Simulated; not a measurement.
PrSn3:
```xyz
4
Lattice="4.7476 0.0000 0.0000 0.0000 4.7476 0.0000 0.0000 0.0000 4.7476" Properties=species:S:1:pos:R:3 pbc="T T T"
Pr     0.0000     0.0000     0.0000
Sn     0.0000     2.3738     2.3738
Sn     2.3738     0.0000     2.3738
Sn     2.3738     2.3738     0.0000
```
Starting moments (μB, in the order of the atoms Pr Sn Sn Sn): 2.5 0.0 0.0 0.0.

Relaxed with r²SCAN. Special points in fractions of this cell's reciprocal vectors: Γ (0.000, 0.000, 0.000); X (0.000, 0.500, 0.000); M (0.500, 0.500, 0.000); R (0.500, 0.500, 0.500).

**Question.** List the band energies nearest the Fermi level at these points for DFT-r²SCAN with PAW potentials.

**Answer.** In eV from the Fermi level; about four levels below and three above (degenerate sets whole), none deeper than 8.9 eV; points with the same levels are listed once.

```json
[
 {"k": "Γ ↑", "below": "-2.93 -2.93 -2.93 -0.51 -0.51 -0.51", "above": "1.63 1.63 1.63"},
 {"k": "X ↑", "below": "-2.05 -0.76 -0.55 -0.08", "above": "0.15 0.55 0.58"},
 {"k": "M ↑", "below": "-0.51 -0.37 -0.22 -0.19", "above": "0.73 1.28 1.67"},
 {"k": "R ↑", "below": "-3.17 -3.17 -3.17 -0.26 -0.26 -0.26", "above": "1.63 1.63 1.63"},
 {"k": "Γ ↓", "below": "-5.40 -5.40 -2.91 -2.91 -2.91", "above": "1.27 1.27 1.27"},
 {"k": "X ↓", "below": "-2.80 -2.80 -1.88 -0.12 -0.10", "above": "0.77 0.89 2.43"},
 {"k": "M ↓", "below": "-1.45 -1.45 -0.69 -0.25", "above": "0.70 0.74 2.50"},
 {"k": "R ↓", "below": "-5.09 -3.08 -3.08 -3.08", "above": "2.51 2.51 2.51"}
]
```

Space group Pm-3m (Cu3Au type). The workflow started from an entry of the Crystallography Open Database (COD). Its standing as an ambient phase is unchecked. Symmetry was held in the r²SCAN relaxation; whether a distortion lowers the energy is not shown. Magnetic state: ferromagnetic, the only order run, not a proven ground state. The cell computed holds one magnetic atom, so no antiferromagnetic order was within reach. Caveat: open 4f shells can settle in a state that is not the lowest. Other orbital occupations within this spin state were not tried. No Hubbard U is applied. Scalar-relativistic: spin–orbit coupling is off unless named, which matters more the heavier the elements.

Potentials: the later of the program's two PAW sets.
